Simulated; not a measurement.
Cohesion in the molecular crystal C5H8N2O

These are results of DFT PBE+D3(BJ), scalar-relativistic, plane waves, PAW, not measurements.

Cutoff 420 eV; k points 4×4×4 on the computed 32-atom cell (Γ-centred); Gaussian smearing, width 0.02 eV; no spin polarisation.

The relaxed primitive cell holds 2 C5H8N2O (symmetry kept; residual pressure -0.02 GPa). Each molecule is also computed alone in a box with 9 Å or more between images, first as cut from the crystal, then relaxed.

```yaml
crystal:
  lattice:
    - [5.83220, 0.04702, -0.00039]
    - [-2.11574, 5.91927, -0.01401]
    - [-1.95071, -1.66792, 8.59712]
  atoms:
    - { symbol: H, position: [0.00005, 0.99470, 0.23331] }
    - { symbol: H, position: [0.99995, 0.00530, 0.76669] }
    - { symbol: H, position: [0.75943, 0.94641, 0.05853] }
    - { symbol: H, position: [0.24057, 0.05359, 0.94147] }
    - { symbol: H, position: [0.84129, 0.71219, 0.11834] }
    - { symbol: H, position: [0.15871, 0.28781, 0.88166] }
    - { symbol: H, position: [0.43886, 0.03268, 0.36544] }
    - { symbol: H, position: [0.56114, 0.96732, 0.63456] }
    - { symbol: H, position: [0.53701, 0.13293, 0.20203] }
    - { symbol: H, position: [0.46299, 0.86707, 0.79797] }
    - { symbol: H, position: [0.76466, 0.18201, 0.38258] }
    - { symbol: H, position: [0.23534, 0.81799, 0.61742] }
    - { symbol: H, position: [0.02642, 0.41850, 0.13130] }
    - { symbol: H, position: [0.97358, 0.58150, 0.86870] }
    - { symbol: H, position: [0.25350, 0.48332, 0.31228] }
    - { symbol: H, position: [0.74650, 0.51668, 0.68772] }
    - { symbol: C, position: [0.69789, 0.73693, 0.38483] }
    - { symbol: C, position: [0.30211, 0.26307, 0.61517] }
    - { symbol: C, position: [0.61800, 0.83164, 0.24948] }
    - { symbol: C, position: [0.38200, 0.16836, 0.75052] }
    - { symbol: C, position: [0.81923, 0.87285, 0.15858] }
    - { symbol: C, position: [0.18077, 0.12715, 0.84142] }
    - { symbol: C, position: [0.58677, 0.05998, 0.30464] }
    - { symbol: C, position: [0.41323, 0.94002, 0.69536] }
    - { symbol: C, position: [0.35765, 0.66836, 0.14192] }
    - { symbol: C, position: [0.64235, 0.33164, 0.85808] }
    - { symbol: N, position: [0.20676, 0.50959, 0.20081] }
    - { symbol: N, position: [0.79324, 0.49041, 0.79919] }
    - { symbol: N, position: [0.76469, 0.66450, 0.49337] }
    - { symbol: N, position: [0.23531, 0.33550, 0.50663] }
    - { symbol: O, position: [0.29623, 0.69991, 0.00682] }
    - { symbol: O, position: [0.70377, 0.30009, 0.99318] }
```

Problem. What is the lattice energy?

Solution. -1.051 eV (-101.4 kJ/mol) a molecule against the relaxed free molecules, without zero-point or thermal terms. Free molecules keep the site symmetry that they have in the crystal, and one conformer stands for all of a formula. The molecules are strained by 0.070 eV each in the crystal, which takes 148.8 Å³ a molecule. The gap on the mesh is 4.75 eV in the crystal and 5.22 eV between the free molecule's highest filled and lowest empty level.

The start is a cell measured at 293 K (doi:10.1107/S1600536812013360), with 156.14 Å³ a molecule; a static calculation leaves out thermal expansion, so the difference isn't the functional's error alone.

Cost: 3 runs of about 16 core-minutes in all, on Arm Neoverse V1 (shared hosts).